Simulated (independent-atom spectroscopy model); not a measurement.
Simulated ion backscattering from a thin film (Rutherford cross sections with L'Ecuyer screening, mean atomic weights, no energy loss or resonances); ideal resolution, and atoms about as light as the ion give no peak. Conditions: 2.3 MeV ⁴He ions, scattering angle 170°.

Q: Which composition gives this spectrum?

```csv
energy (keV),relative intensity
169,0.068
984,7.4
2041,100.0
2055,57.5
```

In this model the signal per atom, relative to the largest, is 0.00118 for the peak at 169, 0.0215 for the peak at 984, 0.870 for the peak at 2041, 1.00 for the peak at 2055.

A. Cs₂LiPrF₆
B. Cs₂Li₂PrF₈
C. Cs₂LiPr₂F₁₂
D. Cs₂LiPr₂F₆

A: A. Assignments: 169 Li, 984 F, 2041 Cs, 2055 Pr. Intensity over signal per atom gives Li 0.068/0.00118 ≈ 57, F 7.4/0.0215 ≈ 340, Cs 100.0/0.870 ≈ 110, Pr 57.5/1.00 ≈ 57, in the ratio 1 : 6 : 2 : 1.
